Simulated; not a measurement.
MgSe in space group P4_2/mmc (No. 131; Mg on 2c, Se on 2e) under volume change, PBE in a plane-wave PAW code, shape and atoms relaxed at each volume.

| V (Å³/atom) | E − E(relaxed) (meV/atom) | P (GPa) | gap on the k-mesh (eV) |
|---|---|---|---|
| 25.037 | 31.2 | 4.35 | 0.77 |
| 25.863 | 13.1 | 2.68 | 0.67 |
| 26.688 | 3.1 | 1.24 | 0.58 |
| 27.513 | 0.0 | 0.00 | 0.49 |
| 28.339 | 2.8 | -1.07 | 0.41 |
| 29.164 | 10.8 | -2.00 | 0.33 |
| 29.990 | 23.2 | -2.80 | 0.26 |

Question: What does a third-order Birch–Murnaghan fit give for V₀, B₀ and B′?

Answer: V₀ = 27.51 Å³/atom, B₀ = 38.4 GPa, B′ = 3.9.

Question: How does the gap respond to pressure near equilibrium?

Answer: dE_g/d ln V ≈ -2.8 eV, so dE_g/dP = −(dE_g/d ln V)/B₀ ≈ 72 meV/GPa (for the gap sampled on this mesh).

A made-up cell: these elements were put on the sites of a structure type; neither database checked (COD, Materials Project) lists it. COD files the formula under space group No. 225, so this cell is another polymorph or a model. Whether it is the stable phase at ambient conditions was not checked. Symmetry was held in the PBE relaxation; whether a distortion lowers the energy is not shown. Scalar-relativistic: spin–orbit coupling is off unless named, which matters more the heavier the elements.

Potentials: the later of the program's two PAW sets.
